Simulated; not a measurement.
SiB2Mo5, in the lowest among the structures calculated here: I4/mcm (No. 140), tI32; a = b = 5.9981 Å, c = 11.0208 Å, α = β = γ = 90.00°; Si 4a (0.000, 0.000, 0.250); B 8h (0.379, 0.121, 0.000); Mo 4c (0.000, 0.000, 0.000); Mo 16l (0.164, 0.336, 0.139). Calculation: PBEsol (plane waves to 420 eV, PAW, scalar-relativistic). Element references, the lowest calculated here: Si (Fd-3m), Mo (Im-3m), B (R-3m).

Total energies (eV/atom, σ → 0; comparable only within this code, potentials and settings):

```csv
phase,E (eV/atom)
SiB2Mo5 (I4/mcm),-3177.230
Si (Fd-3m),-621.492
Mo (Im-3m),-4897.468
B (R-3m),-152.668
Si3Mo5 (I4/mcm),-3294.436
```

What is the formation energy of this I4/mcm form of SiB2Mo5 from the elements?

E_f = -3177.230 − [1 × (-621.492) + 2 × (-152.668) + 5 × (-4897.468)] / 8 = -0.46 eV/atom (-3.7 eV per formula unit).

Static energies, no anion corrections, no zero-point energy. Values are rounded to 0.01 eV/atom. The compounds carry no spin polarisation.
